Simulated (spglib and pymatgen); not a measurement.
Space group P3m1 (No. 156); a = b = 3.2498 Å, c = 22.1820 Å, α = β = 90.00°, γ = 120.00°

```tsv
atom	site	symmetry	x	y	z
Mo	1b	3m.	0.3333	0.6667	0.1516
Mo	1c	3m.	0.6667	0.3333	0.4503
Se	1b	3m.	0.3333	0.6667	0.5259
Se	1b	3m.	0.3333	0.6667	0.3746
S	1c	3m.	0.6667	0.3333	0.0825
S	1c	3m.	0.6667	0.3333	0.2207
```

Q: What layers does a cut along (100) meet, and what is the surface unit cell?

A: Surface mesh 3.250 Å × 22.182 Å, angle 90.0°, area 72.09 Å². The stacking repeats (up to a lateral shift) every 2.814 Å. Layers (atoms within 0.1 Å grouped), per mesh:

| layer | height (Å) | atoms | gap to next (Å) |
|---|---|---|---|
| 1 | 0.00 | Mo Se2 | 0.94 |
| 2 | 0.94 | Mo S2 | 1.88 |

Coordinates from mp-1023953 of the Materials Project (computed, not measured). Worked out with spglib and pymatgen to 0.01 Å.
